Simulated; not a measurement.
Input:

Input:
```yaml
crystal:
  lattice:
    - [5.4124779888, 0.0, 0.0]
    - [0.0, 3.4703860065, 0.0]
    - [0.0, 0.0, 6.5266102629]
  atoms:
    - { symbol: Co, position: [0.0325278121, 0.75, 0.6700440307] }
    - { symbol: Co, position: [0.9674721879, 0.25, 0.3299559693] }
    - { symbol: Co, position: [0.4674721879, 0.25, 0.1700440307] }
    - { symbol: Co, position: [0.5325278121, 0.75, 0.8299559693] }
    - { symbol: Co, position: [0.354473862, 0.25, 0.5648125241] }
    - { symbol: Co, position: [0.645526138, 0.75, 0.4351874759] }
    - { symbol: Co, position: [0.145526138, 0.75, 0.0648125241] }
    - { symbol: Co, position: [0.854473862, 0.25, 0.9351874759] }
    - { symbol: P, position: [0.7505223726, 0.25, 0.6211768783] }
    - { symbol: P, position: [0.2494776274, 0.75, 0.3788231217] }
    - { symbol: P, position: [0.7494776274, 0.75, 0.1211768783] }
    - { symbol: P, position: [0.2505223726, 0.25, 0.8788231217] }
kpoints:
  mp_grid: { grid: [8, 12, 7] }
basis: { xc_grid: 2 }
hamiltonian:
  xc: pbesol
  pseudopotentials: { kind: paw }
scf:
  occupations: { method: gaussian, width: 0.05 }
relax:
  f_tol: 0.002
  max_steps: 60
  cell: { stress_tol: 0.03 }
output: { eigenvalues: true }
```

Output (shortened):

```
Pseudopotential: Co, paw, valence charge 17
Pseudopotential: P, paw, valence charge 5
Functional definition: PBEsol
Crystal: 12 atoms, lattice volume = 122.592 Å³
Basis set: ecut = 420 eV, 2393 PW (Γ), exchange–correlation on 80×48×90 points (8 copies of the dense FFT grid, shifted against one another)
Bands: 94, of which v1, the nominal top of the filled ones, is band 78 counted from 1 (77 counted from 0)
Symmetry: 8 space group operations
Space group: Pnma (ITA 62), of the structure as read, at distance tolerance 5.0e-5 Å
k-points: 140 of 672
SCF iter   1: F=—  HF=-43711.670094 eV  |F-HF|=—  |Δ(HF+E_count)|=         —  Δρ=1.69e-2  dr2=1.68e-1  ethr=1.77e-3  ⟨swp⟩=5.4  Hψ=47536  notcnv=0  defer=86
preconditioner: auto → Kerker (q_TF=auto, 2.840 Å⁻¹)
SCF iter   2: F=—  HF=-43711.635698 eV  |F-HF|=—  |Δ(HF+E_count)|=   3.44e-2  Δρ=4.24e-3  dr2=1.08e-2  ethr=1.08e-4  ⟨swp⟩=2.0  Hψ=20670  notcnv=0  defer=1043
SCF iter   3: F=—  HF=-43711.633422 eV  |F-HF|=—  |Δ(HF+E_count)|=   2.28e-3  Δρ=1.27e-3  dr2=1.35e-3  ethr=6.94e-6  ⟨swp⟩=2.4  Hψ=19508  notcnv=0  defer=1043
SCF iter   4: F=—  HF=-43711.632981 eV  |F-HF|=—  |Δ(HF+E_count)|=   4.41e-4  Δρ=3.06e-4  dr2=1.25e-4  ethr=8.64e-7  ⟨swp⟩=2.0  Hψ=17545  notcnv=0  defer=1043
SCF iter   5: F=—  HF=-43711.632984 eV  |F-HF|=—  |Δ(HF+E_count)|=   3.12e-6  Δρ=1.48e-4  dr2=1.91e-5  ethr=8.00e-8  ⟨swp⟩=2.1  Hψ=18193  notcnv=0  defer=1043
SCF iter   6: F=—  HF=-43711.632896 eV  |F-HF|=—  |Δ(HF+E_count)|=   8.81e-5  Δρ=2.68e-5  dr2=5.88e-7  ethr=1.23e-8  ⟨swp⟩=2.0  Hψ=16874  notcnv=0  defer=1043
SCF iter   7: F=—  HF=-43711.632896 eV  |F-HF|=—  |Δ(HF+E_count)|=   2.76e-7  Δρ=1.29e-5  dr2=1.20e-7  ethr=6.41e-11  ⟨swp⟩=9.1  Hψ=61780  notcnv=0
SCF iter   8: F=-43711.632896 eV  HF=-43711.632896 eV  |F-HF|=1.28e-8  |Δ(HF+E_count)|=   2.31e-8  Δρ=4.10e-6  dr2=1.55e-8  ethr=6.41e-11  ⟨swp⟩=3.9  Hψ=37030  notcnv=0
SCF 1 converged in 8 iterations: F = -43711.632896 eV  dr2 = 1.55e-8
relax step   1: F+E_penalty+E_count = -43711.63289599 eV  Δ(F+E_penalty+E_count) = +0.000e0 eV  max|allowed force component| = 3.225e-3 eV/Å  Δτ_max = 0.0000 Å  P = -0.055 GPa  Ω = 122.592 Å³  (8 SCF iters, dr2 threshold 1.00e-7 eV, accepted)
Crystal: 12 atoms, lattice volume = 122.576 Å³
iter 1 solved again at ethr=4.35e-10 eV; its pass at ethr=3.10e-3 eV (dr2=6.79e-7 eV) is discarded
SCF iter   1: F=—  HF=-43711.633013 eV  |F-HF|=—  |Δ(HF+E_count)|=         —  Δρ=3.02e-5  dr2=6.26e-7  ethr=4.35e-10  ⟨swp⟩=2.4  Hψ=51033  notcnv=0
preconditioner: auto → Kerker (q_TF=auto, 2.840 Å⁻¹)
SCF iter   2: F=—  HF=-43711.632917 eV  |F-HF|=—  |Δ(HF+E_count)|=   9.65e-5  Δρ=1.51e-5  dr2=2.04e-7  ethr=4.01e-10  ⟨swp⟩=1.8  Hψ=17626  notcnv=0
SCF iter   3: F=—  HF=-43711.632917 eV  |F-HF|=—  |Δ(HF+E_count)|=   6.75e-8  Δρ=3.38e-6  dr2=1.70e-8  ethr=1.31e-10  ⟨swp⟩=2.0  Hψ=17697  notcnv=0
iter 4 did not close the SCF: its close was put off for the readings that it lacked (scf_convergence_deferred on its scf_iter line)
SCF iter   4: F=-43711.632917 eV  HF=-43711.632917 eV  |F-HF|=2.02e-9  |Δ(HF+E_count)|=   7.12e-9  Δρ=1.59e-6  dr2=2.26e-9  ethr=1.09e-11  ⟨swp⟩=2.0  Hψ=19622  notcnv=0
iter 5 did not close the SCF: its close was put off for the readings that it lacked (scf_convergence_deferred on its scf_iter line)
SCF iter   5: F=-43711.632917 eV  HF=-43711.632917 eV  |F-HF|=5.82e-11  |Δ(HF+E_count)|=  2.04e-10  Δρ=5.03e-7  dr2=1.77e-10  ethr=1.45e-12  ⟨swp⟩=2.1  Hψ=18645  notcnv=0
SCF iter   6: F=-43711.632917 eV  HF=-43711.632917 eV  |F-HF|=2.91e-11  |Δ(HF+E_count)|=  1.46e-11  Δρ=2.11e-7  dr2=3.83e-11  ethr=1.00e-12  ⟨swp⟩=1.3  Hψ=27268  notcnv=0
SCF 2 converged in 6 iterations: F = -43711.632917 eV  dr2 = 3.83e-11
relax step   2: F+E_penalty+E_count = -43711.63291696 eV  Δ(F+E_penalty+E_count) = -2.097e-5 eV  max|allowed force component| = 1.984e-3 eV/Å  Δτ_max = 0.0001 Å  P = -0.024 GPa  Ω = 122.576 Å³  energy of the carried Pulay correction = +1.402e-5 eV  (6 SCF …
Crystal: 12 atoms, lattice volume = 122.576 Å³
iter 1 solved again at ethr=1.23e-7 eV; its pass at ethr=3.10e-3 eV (dr2=1.91e-4 eV) is discarded
SCF iter   1: F=—  HF=-43711.633005 eV  |F-HF|=—  |Δ(HF+E_count)|=         —  Δρ=1.73e-6  dr2=2.15e-9  ethr=1.23e-7  ⟨swp⟩=3.3  Hψ=83489  notcnv=0
preconditioner: auto → Kerker (q_TF=auto, 2.840 Å⁻¹)
SCF iter   2: F=—  HF=-43711.632902 eV  |F-HF|=—  |Δ(HF+E_count)|=   1.03e-4  Δρ=6.53e-7  dr2=2.63e-10  ethr=1.38e-12  ⟨swp⟩=4.0  Hψ=37623  notcnv=0
SCF iter   3: F=—  HF=-43711.632902 eV  |F-HF|=—  |Δ(HF+E_count)|=  8.73e-11  Δρ=3.87e-7  dr2=7.81e-11  ethr=1.00e-12  ⟨swp⟩=1.0  Hψ=13160  notcnv=0
iter 4 did not close the SCF: its close was put off for the readings that it lacked (scf_convergence_deferred on its scf_iter line)
SCF iter   4: F=-43711.632902 eV  HF=-43711.632902 eV  |F-HF|=0.00e0  |Δ(HF+E_count)|=  2.91e-11  Δρ=9.67e-8  dr2=8.73e-12  ethr=1.00e-12  ⟨swp⟩=1.0  Hψ=13160  notcnv=0
iter 5 did not close the SCF: its close was put off for the readings that it lacked (scf_convergence_deferred on its scf_iter line)
SCF iter   5: F=-43711.632902 eV  HF=-43711.632902 eV  |F-HF|=0.00e0  |Δ(HF+E_count)|=  7.28e-12  Δρ=4.65e-8  dr2=2.76e-12  ethr=1.00e-12  ⟨swp⟩=1.0  Hψ=13160  notcnv=0
iter 6 did not close the SCF: its close was put off for the readings that it lacked (scf_convergence_deferred on its scf_iter line)
SCF iter   6: F=-43711.632902 eV  HF=-43711.632902 eV  |F-HF|=7.28e-12  |Δ(HF+E_count)|=  7.28e-12  Δρ=3.57e-8  dr2=1.28e-12  ethr=1.00e-12  ⟨swp⟩=1.0  Hψ=13160  notcnv=0
iter 7 did not close the SCF: its close was put off for the readings that it lacked (scf_convergence_deferred on its scf_iter line)
SCF iter   7: F=-43711.632902 eV  HF=-43711.632902 eV  |F-HF|=0.00e0  |Δ(HF+E_count)|=  7.28e-12  Δρ=1.48e-8  dr2=1.92e-13  ethr=1.00e-12  ⟨swp⟩=1.0  Hψ=13160  notcnv=0
SCF iter   8: F=-43711.632902 eV  HF=-43711.632902 eV  |F-HF|=0.00e0  |Δ(HF+E_count)|=    0.00e0  Δρ=4.09e-9  dr2=1.51e-14  ethr=1.00e-12  ⟨swp⟩=1.0  Hψ=26911  notcnv=0
SCF 3 converged in 8 iterations: F = -43711.632902 eV  dr2 = 1.51e-14
relax step   3: F+E_penalty+E_count = -43711.63290210 eV  Δ(F+E_penalty+E_count) = +1.486e-5 eV  max|allowed force component| = 1.984e-3 eV/Å  Δτ_max = 0.0000 Å  P = -0.024 GPa  Ω = 122.576 Å³  stress off target by 2.89e-2 GPa  SCF on the basis re-selected at …
basis re-selected at this cell: Δ(F+E_penalty+E_count) = +1.486e-5 eV, ΔP =  0.000 GPa vs the last step
the relaxation is at rest under the 8 symmetry operations that the run kept from its start: a minimum is not shown …
SCF converged after 8 iterations
Stability not checked: this state was not tested for a lower state beside it, because too few of the mixer's solves of this state at the end of the SCF gave a …
Free energy (F): -43711.632902 eV
Harris-Foulkes:  -43711.632902 eV  (|F-HF|=0.00e0)
Internal energy: -43711.618093 eV  (E = F + TS)
E sigma→0 (E₀):  -43711.625497 eV
Entropy (-TS):   -0.014810 eV (-1.234 meV/atom)
Fermi energy:    18.848939 eV
--- Per-component energies (eV) ---
  E_band       = -1695.422098
  E_kinetic    = 3970.284927
  E_local      = -25081.684165  (includes V_loc(G=0)·N_el)
  E_nonlocal   = 3807.277663
  E_hartree    = 10741.223873
  E_xc         = -1526.038390
  E_vxc        = -1905.585465  (∫ρ·V_xc dr)
  E_paw        = -14099.413708  (= ΣΔE_a)
  E_vpaw       = -3968.163262  (= ΣTr[D̂ρ^β])
  E_aug_tail   = 0.000445  (compensation charges beyond the density's cutoff)
  E_ewald      = -21524.960476
  E_core_change = 1.691738  (= ΣΔE_core)
  E_smearing   = -0.014810  (= −TS)
  E_closure    =  0.000000  (closes the sum)
  Σ components = -43711.632902   (vs F -43711.632902, Δ=0.00e0)
  [band-id]    e_kinetic+e_local+e_nonlocal+2·e_hartree+e_vxc+e_vpaw+e_augmentation_tail = -1695.422112   (vs E_band -1695.422098, Δ=-1.38e-5)
--- Forces (eV/Å), atoms counted from 1 ---
  atom   1  Co     0.00193832     0.00000000     0.00098947
  atom   2  Co    -0.00193832     0.00000000    -0.00098947
  atom   3  Co    -0.00193832     0.00000000     0.00098947
  atom   4  Co     0.00193832     0.00000000    -0.00098947
  atom   5  Co    -0.00198400     0.00000000     0.00045929
  atom   6  Co     0.00198400     0.00000000    -0.00045929
  atom   7  Co     0.00198400     0.00000000     0.00045929
  atom   8  Co    -0.00198400     0.00000000    -0.00045929
  atom   9  P     -0.00016388     0.00000000     0.00157580
  atom  10  P      0.00016388     0.00000000    -0.00157580
  atom  11  P      0.00016388     0.00000000     0.00157580
  atom  12  P     -0.00016388     0.00000000    -0.00157580
  max |Σ_I F_I| component: 0.00e0 eV/Å
--- Stress (GPa, compression-positive) ---
       -0.028866       0.000000       0.000000
        0.000000      -0.024905       0.000000
        0.000000       0.000000      -0.019134
  P = ⅓ Tr σ = -0.0243 GPa (-0.243 kbar)
--- Band table (eV; the first three rows and the last of 140) ---
  k-point 0: bands = ["-75.7920", "-75.7910", "-75.7717", "-75.7716", "-75.5564", "-75.5551", "-75.5541", "-75.5519", "-39.3476", "-39.3388", "-39.3305", "-39.3300", "-39.2693", "-39.2593", "-39.2505", "-39.2397", "-39.2096", "-39.2053", "-39.1866", …
  k-point 1: bands = ["-75.7920", "-75.7910", "-75.7717", "-75.7716", "-75.5564", "-75.5553", "-75.5538", "-75.5519", "-39.3472", "-39.3393", "-39.3306", "-39.3301", "-39.2688", "-39.2598", "-39.2500", "-39.2403", "-39.2092", "-39.2054", "-39.1862", …
  k-point 2: bands = ["-75.7918", "-75.7912", "-75.7717", "-75.7716", "-75.5563", "-75.5557", "-75.5533", "-75.5521", "-39.3461", "-39.3406", "-39.3307", "-39.3303", "-39.2675", "-39.2613", "-39.2486", "-39.2418", "-39.2083", "-39.2056", "-39.1850", …
  k-point 139: bands = ["-75.7812", "-75.7812", "-75.7812", "-75.7812", "-75.5546", "-75.5546", "-75.5546", "-75.5546", "-39.3399", "-39.3399", "-39.3399", "-39.3399", "-39.2658", "-39.2658", "-39.2658", "-39.2658", "-39.1934", "-39.1934", "-39.1934", …
--- Relaxed structure (2 steps of the walk, 2 accepted, 1 SCFs on fresh bases) ---
  F+E_penalty+E_count = -43711.63290210 eV   max|allowed force component| = 1.984e-3 eV/Å   (the final SCF, on the basis selected at the relaxed cell)
  cell:  # Å, volume = 122.5763 Å³
    - [5.411975827076366, 0.0, 0.0]
    - [0.0, 3.4703282800259725, 0.0]
    - [0.0, 0.0, 6.526497691008593]
  atoms:
    - { symbol: Co, position: [0.03255104866087062, 0.75, 0.6700539124556919] }
    - { symbol: Co, position: [0.9674489513391293, 0.25, 0.329946087544308] }
    - { symbol: Co, position: [0.46744895133912934, 0.25, 0.170053912455692] }
    - { symbol: Co, position: [0.5325510486608706, 0.75, 0.829946087544308] }
    - { symbol: Co, position: [0.3544549425574637, 0.25, 0.5648068770680169] }
    - { symbol: Co, position: [0.6455450574425363, 0.75, 0.435193122931983] }
    - { symbol: Co, position: [0.14554505744253632, 0.75, 0.06480687706801695] }
    - { symbol: Co, position: [0.8544549425574636, 0.25, 0.935193122931983] }
    - { symbol: P, position: [0.7505306957604827, 0.25, 0.6211871538510267] }
    - { symbol: P, position: [0.24946930423951727, 0.75, 0.37881284614897315] }
    - { symbol: P, position: [0.7494693042395172, 0.75, 0.12118715385102687] }
    - { symbol: P, position: [0.2505306957604827, 0.25, 0.8788128461489733] }
```

Cost: very roughly 5 core-minutes on shared cores.

The first step of the workflow began from a Materials Project structure, measured or hypothetical; the Crystallography Open Database files this formula in space group No. 62, but the cells were not matched. Its standing as an ambient phase is unchecked. The PBEsol relaxation kept the symmetry of its start; whether a distortion lowers the energy is not shown. No spin polarisation was allowed.

Potentials: the later of the program's two PAW sets.

The program is a plane-wave DFT code.
